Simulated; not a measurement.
An input:

Input:
```yaml
crystal:
  lattice:
    - [1.4832817722, -6.9119206909, 0.0]
    - [1.4832817722, 6.9119206909, 0.0]
    - [0.0, 0.0, 2.9476638761]
  atoms:
    - { symbol: Al, position: [0.6910415706, 0.3089584294, 0.75] }
    - { symbol: Al, position: [0.3089584294, 0.6910415706, 0.25] }
    - { symbol: B, position: [0.4673922983, 0.5326077017, 0.25] }
    - { symbol: B, position: [0.5326077017, 0.4673922983, 0.75] }
    - { symbol: Cr, position: [0.0836755544, 0.9163244456, 0.25] }
    - { symbol: Cr, position: [0.9163244456, 0.0836755544, 0.75] }
kpoints:
  mp_grid: { grid: [14, 14, 14] }
basis: { xc_grid: 2 }
hamiltonian:
  xc: pbesol
  pseudopotentials: { kind: paw }
scf:
  occupations: { method: gaussian, width: 0.05 }
relax:
  f_tol: 0.002
  max_steps: 60
  cell: { stress_tol: 0.03 }
output: { eigenvalues: true }
```

**Question.** How many symmetry operations and irreducible k-points will the run report?

**Answer.** 8 operations, 456 of 2744 k-points.

**Question.** With a cutoff of 420 eV, how many plane waves at Γ?

**Answer.** 1139.

It took about 5 core-minutes (a rough figure) on shared server cores.

Space group Cmcm. The start of the workflow was typed in or built on a structure type; neither database checked (COD, Materials Project) lists it. Its standing as an ambient phase is unchecked. The cell was relaxed with PBEsol under the symmetry of its start; whether a distortion lowers the energy is not shown. The run is not spin-polarised.

Potentials: the later of the program's two PAW sets.

The program is a plane-wave DFT code.
